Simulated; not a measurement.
# LaGa$_{3}$Cu: reading a single point

```xyz
5
Lattice="0.0000 4.2860 0.0000 4.2860 0.0000 0.0000 2.1430 2.1430 -5.2269" Properties=species:S:1:pos:R:3 pbc="T T T"
La    2.1430    2.1430   -3.8303
Cu    4.2860    4.2860   -5.0136
Ga    2.1430    4.2860   -1.2262
Ga    4.2860    2.1430   -1.2262
Ga    4.2860    4.2860   -2.5978
```

Method: PBE, no spin polarisation; PAW, plane waves to 420 eV, 9×9×9 Γ-centred mesh, fermi-dirac occupations (width 0.1 eV), atoms fixed.

(1) Is the cell too large or too small?

(2) How is the charge shared?

(3) Is it stable against the elements?

(4) What happens at the Fermi level?

(5) What do density and ELF say about some of the short contacts?

(6) Where is the largest force?

Origin: a database entry at a rescaled volume. Caveats: f levels without a U or exact exchange are poorly placed.

Answers

(1) The pressure is 1.7 GPa (compression positive), so with the atoms held at these fractions the cell would first expand; the forces are large, so a full relaxation may end otherwise.

(2) Bader charges in e: La +1.38, Ga -0.38 to -0.22, Cu -0.55. In the mean La gives up most and Cu takes most.

(3) -0.51 eV an atom against the elements' usual phases (free molecules for gases, crystals otherwise, with no correction for O₂ or N₂), so it is bound against them; other compounds may still compete. Relaxing would lower it.

(4) It is a metal, with about 2.1 states/eV a cell as the mean within 0.25 eV of the Fermi level, mostly Ga p (40 %) and La d (33 %).

(5) Cu–Ga at 2.42 Å: least valence density 0.38 e/Å³ and ELF 0.38 there. Ga–Ga at 2.54 Å: least valence density 0.33 e/Å³ and ELF 0.48 there. La–Cu at 3.25 Å: least valence density 0.14 e/Å³ and ELF 0.17 there. Both are smooth PAW fields, read partly inside the augmentation spheres.

(6) The largest is on Ga5: 1.01 eV/Å, components (0.00, 0.00, -1.01). It makes 0° with the line to a nearest neighbour, Cu2 at 2.42 Å, pointing towards it.

Run time: the run behind this (5 atoms in its input) needed 66 s of wall time on one thread (processor not recorded). The program was a development build.
